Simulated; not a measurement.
Sr3SbP (Pm-3m) from a database structure, relaxed with r2SCAN, was run in a PAW code under altered settings. All numbers are computed, without spin polarisation but where a row says otherwise.

```yaml
crystal:
  lattice:
    - [5.72525, 0.00000, 0.00000]
    - [0.00000, 5.72525, 0.00000]
    - [0.00000, 0.00000, 5.72525]
  atoms:
    - { symbol: Sr, position: [0.00000, 0.50000, 0.50000] }
    - { symbol: Sr, position: [0.50000, 0.00000, 0.50000] }
    - { symbol: Sr, position: [0.50000, 0.50000, 0.00000] }
    - { symbol: Sb, position: [0.00000, 0.00000, 0.00000] }
    - { symbol: P, position: [0.50000, 0.50000, 0.50000] }
```

The base run's other keys:
```yaml
kpoints:
  mp_grid: { grid: [2, 2, 2] }
hamiltonian:
  xc: hse06
scf:
  occupations: { method: fixed }
  n_extra_bands: 5
```

It takes 15 iterations with 3743 plane waves at 420 eV and 4 k points, and leaves a mean stress of +0.43 GPa. The gap over this mesh is 0.935 eV. It ran on 4 threads of Arm Neoverse V2 (shared host).

Outcomes, with energy and stress as changes against the base:

| setting | outcome | ΔF (meV/atom) | Δ mean stress (GPa) | gap on the mesh (eV) | iterations | wall time |
| --- | --- | --- | --- | --- | --- | --- |
| PBE hybrid, exx coeff 1.0, omega 0.1 1/Å | converged | – | -1.1 | 4.409 | 25 | 13 s |
| scf.mixing.ndim: 30 | converged | 0.0 | 0.0 | 0.935 | 15 | 8.3 s |

A dash marks a value that wasn't obtained or can't be compared. Stress is positive in compression. The base took 8.3 s. The base's mesh is coarse for a hybrid, so its own values aren't converged.

- PBE hybrid, exx coeff 1.0, omega 0.1 1/Å. That is 100 % exact exchange, screened with ω = 0.1 1/Å, against HSE06's 25 % screened at 0.208 1/Å. The mean stress moves by -1.1 GPa and the gap on the mesh by +3.474 eV (to 4.409). Totals of different functionals aren't comparable. The program warns that on this mesh the truncation of the exchange isn't bounded, so part of the change can be an error of the mesh.

Within 1 meV an atom, 0.1 GPa and 0.005 eV of the base stay: scf.mixing.ndim: 30.

Spin-orbit coupling is left out, which matters wherever the heavy atoms make up the band edges.

The stress of a hybrid is loosely converged in these runs.

The meshes of the hybrids are coarse, so their gaps aren't converged to the digits shown.
